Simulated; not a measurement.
PaTl (CsCl-type structure)

Level of theory: DFT, PBEsol, scalar-relativistic, collinear spin; plane waves to 420 eV with PAW datasets, Γ-centred 8×8×8 mesh, 0.05 eV Gaussian smearing; PAW files: the program's generated set soft_2.

```cif
data_structure
_symmetry_space_group_name_H-M 'Pm-3m'
_symmetry_Int_Tables_number 221
_cell_length_a 3.7238
_cell_length_b 3.7238
_cell_length_c 3.7238
_cell_angle_alpha 90.000
_cell_angle_beta 90.000
_cell_angle_gamma 90.000
_cell_volume 51.64
loop_
_atom_site_label
_atom_site_type_symbol
_atom_site_symmetry_multiplicity
_atom_site_Wyckoff_symbol
_atom_site_fract_x
_atom_site_fract_y
_atom_site_fract_z
_atom_site_occupancy
Pa1 Pa 1 a 0.00000 0.00000 0.00000 1
Tl1 Tl 1 b 0.50000 0.50000 0.50000 1
```

The start was a prototype's sites filled with these elements, not a measured cell.

Magnetic state: ferromagnetic, site spin moments Pa 0.74 μB.

The cell above was scaled in volume, its shape and atoms being fixed by the lattice's symmetry. Energies are counted from the cell above.

| V (Å³/atom) | ΔE (meV/atom) | P (GPa) | largest moment (μB) |
| --- | --- | --- | --- |
| 24.79 | ? | ? | ? |
| 25.30 | 3.3 | 1.9 | 0.68 |
| 25.82 | 0.0 | 0.0 | 0.74 |
| 26.33 | 2.6 | -1.7 | 0.78 |
| 26.85 | 10.5 | -3.2 | 0.82 |

Question: Fill in the withheld row.

Answer: ΔE (meV/atom): 11.8, P (GPa): 3.4, largest moment (μB): 0.07.

Question: Can a bulk modulus be trusted from these points?

Answer: No. The site moments jump between neighbouring points, so the points belong to different magnetic states and not to one curve.

The magnetic state changes along the curve.

Spin–orbit coupling, which matters for such heavy elements, is left out. The run wasn't fully tested for a lower electronic state. Site moments are of spin, integrated over atomic spheres. No antiparallel order was tried. The run is a metal.

Timing: 5 of the runs behind this (inputs of 2 atoms) needed 4.2 to 34 s of wall time each (median 4.8 s), on 4 threads (processor not recorded). The program was a development build.
